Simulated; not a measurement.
RbI:
```
RbI
1.0
    0.00000     3.74405     3.74405
    3.74405     0.00000     3.74405
    3.74405     3.74405     0.00000
Rb I
1 1
Direct
  0.00000   0.00000   0.00000
  0.50000   0.50000   0.50000
```

Relaxed with PBE.

### Question
Give the Bader charges and basin volumes of the independent atoms, plane-wave PAW PBE.

### Answer


| atom | Bader charge (e) | Bader volume (Å³) |
|---|---|---|
| Rb1 | +0.82 | 32.7 |
| I2 | -0.82 | 67.0 |

Space group Fm-3m (rock salt). The cell was relaxed with PBE under the symmetry of its start. Spin–orbit coupling is left out wherever it is not named.

Potentials: the later of the program's two PAW sets.
